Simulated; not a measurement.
Calculated electric field gradients for MoS₂

The cell is a computed structure from the Materials Project (it need not be an observed phase), taken as it stands.

```cif
data_structure
_symmetry_space_group_name_H-M 'P 1'
_symmetry_Int_Tables_number 1
_cell_length_a 3.1854
_cell_length_b 3.1854
_cell_length_c 13.1784
_cell_angle_alpha 90.000
_cell_angle_beta 90.000
_cell_angle_gamma 120.000
_cell_volume 115.81
loop_
_atom_site_label
_atom_site_type_symbol
_atom_site_fract_x
_atom_site_fract_y
_atom_site_fract_z
_atom_site_occupancy
Mo1 Mo 0.00000 0.00000 0.25000 1
Mo2 Mo 0.00000 0.00000 0.75000 1
S3 S 0.33333 0.66667 0.36774 1
S4 S 0.66667 0.33333 0.63226 1
S5 S 0.66667 0.33333 0.86774 1
S6 S 0.33333 0.66667 0.13226 1
```

Atoms are numbered from 1 in the order listed; like atoms form one site, named after its first atom.

All values are calculated (DFT, PBE, plane waves and PAW, scalar-relativistic, collinear spin, 420 eV cutoff, Γ-centred 11×11×3 k-points, Fermi–Dirac smearing 0.02 eV), not measured. Start moments as typed (μB): 2 on each Mo, none on the rest.

C_Q = eQV_zz/h, which is 24.18 MHz for Q = 1 b and V_zz = 10²¹ V/m²; η = (V_xx − V_yy)/V_zz.

⁹⁵Mo: I = 5/2, Q = -22.00 mb; S-33: I = 3/2, Q = -69.40 mb. Q values from Pyykkö, Mol. Phys. 116, 1328 (2018).

**Question.** Give the quadrupolar parameters of the distinct sites.

**Answer.** 

```json
{"site": "Mo", "atoms (order as listed)": "1, 2", "first shell": "6 S at 2.41 Å", "V_zz (10²¹ V/m²)": "-7.87", "η": "0.00", "C_Q (MHz)": "4.18"}
{"site": "S", "atoms (order as listed)": "3, 4, 5, 6", "first shell": "3 Mo at 2.41 Å", "V_zz (10²¹ V/m²)": "-5.74", "η": "0.00", "C_Q (MHz)": "9.63"}
```

An axis of threefold or higher order runs through Mo and S, so V_zz lies along it and η is zero.

Without spin–orbit coupling (the program notes it for Mo) the gradients can shift by some per cent, and by up to a factor of two, as the program warns. The start moments die out, and the run ends without spin.

Cost: the run behind this (6 atoms in its input) took 4.2 s of wall time on 4 threads of Intel Xeon 6975P-C (Granite Rapids), with a peak memory of 0.64 GiB. The command was `dft run input.yaml --threads 4 --pin off --max-ram 8192MiB --backend cpu --events-out ev --progress --plain --runs-dir out`. The host was shared with other jobs. The program was a development build.
